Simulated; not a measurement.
Starting cell, hypothetical TaGe$_{2}$ (fluorite):

```
CELL_PARAMETERS angstrom
      0.00000     6.18892     6.18892
      3.09446     0.00000     3.09446
      3.09446     3.09446     0.00000
ATOMIC_POSITIONS crystal
  Ta 0.00000 0.00000 0.00000
  Ta 0.50000 0.00000 0.00000
  Ge 0.12500 0.25000 0.25000
  Ge 0.62500 0.25000 0.25000
  Ge 0.37500 0.75000 0.75000
  Ge 0.87500 0.75000 0.75000
```

A phonon eigenvector at L = (0.5, 0.0, 0.0) is frozen into this cell: atom i moves by Q times the vector below, so Q is the largest atomic displacement, in Å. The cell is held. (q is in reciprocal vectors of the primitive cell; the cell shown is doubled to hold the pattern.)

```json
[
 {"atom": "Ta1", "x": "0.534", "y": "-0.534", "z": "-0.534"},
 {"atom": "Ta2", "x": "-0.534", "y": "0.534", "z": "0.534"},
 {"atom": "Ge3", "x": "-0.577", "y": "0.577", "z": "0.577"},
 {"atom": "Ge4", "x": "0.577", "y": "-0.577", "z": "-0.577"},
 {"atom": "Ge5", "x": "0.577", "y": "-0.577", "z": "-0.577"},
 {"atom": "Ge6", "x": "-0.577", "y": "0.577", "z": "0.577"}
]
```

Computed with PBEsol (plane waves to 420 eV, PAW, scalar-relativistic). k mesh 13×13×13 (Γ-centred), Fermi-Dirac smearing 0.05 eV. The energy includes the smearing's −TS. Stress and pressure are positive under compression. With partly filled bands, energies and forces of such displacements shift with the k mesh and the smearing. Spin-orbit coupling is left out, though Ta is heavy. TaGe2 is run without spin polarisation. TaGe2 was placed on the fluorite prototype; in this space group it isn't among the measured cells at hand, so it is a hypothetical phase, unless it forms under other conditions. TaGe2 was relaxed with its symmetry unable to fall. The zero of ΔE is the undisplaced structure.

```csv
Q (Å),ΔE (meV/cell),−dE/dQ from forces (eV/Å),P (GPa)
-0.660,-143,3.532,-0.7
-0.550,-497,2.637,-0.4
-0.440,-684,0.690,-0.3
-0.330,-646,-1.354,-0.1
-0.220,-414,-2.636,0.0
-0.110,-133,-2.184,0.1
0.000,0,0.000,0.0
0.110,-133,2.184,0.1
0.220,-414,2.636,0.0
0.330,-646,1.354,-0.1
0.440,-684,-0.690,-0.3
0.550,-497,-2.637,-0.4
0.660,-143,-3.532,-0.7
```

Read from the data:

The energy at Q = 0.660 Å comes out as -143 meV/cell. The position of the deepest minimum (fit) is 0.40 Å from zero. The depth of the well (fit) comes out as 692 meV/cell, cell held fixed. Space group of the distorted cell: R-3m (No. 166), lowered from Fm-3m. Symmetry of the curve: even: the same for both signs. Shape of the curve: a double well: the undisplaced structure is a maximum between two minima. Harmonic wavenumber from the curvature (finite differences): 101i cm⁻¹. Wavenumber by perturbation theory (DFPT, on another k mesh): 102i cm⁻¹.

(For displaced atoms, the force is minus the slope of the energy, and its curvature is a force constant, which sets phonon frequencies.)
